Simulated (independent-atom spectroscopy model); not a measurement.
Simulated ion backscattering from a thin film (Rutherford cross sections with L'Ecuyer screening, mean atomic weights, no energy loss or resonances); ideal resolution, and atoms about as light as the ion give no peak. Conditions: 1 MeV ⁴He ions, scattering angle 120°.

Problem. Which composition gives this spectrum?

```tsv
energy (keV)	relative intensity
309	0.42
815	100.0
874	44.7
```

In this model the signal per atom, relative to the largest, is 0.0141 for the peak at 309, 0.516 for the peak at 815, 1.00 for the peak at 874.

A. YNi₂B₂
B. Y₂NiB₁₀
C. Y₃Ni₁₃B₂
D. Y₃Ni₇B₂

Solution. C. Assignments: 309 B, 815 Ni, 874 Y. Intensity over signal per atom gives B 0.42/0.0141 ≈ 30, Ni 100.0/0.516 ≈ 190, Y 44.7/1.00 ≈ 45, in the ratio 2 : 13 : 3.
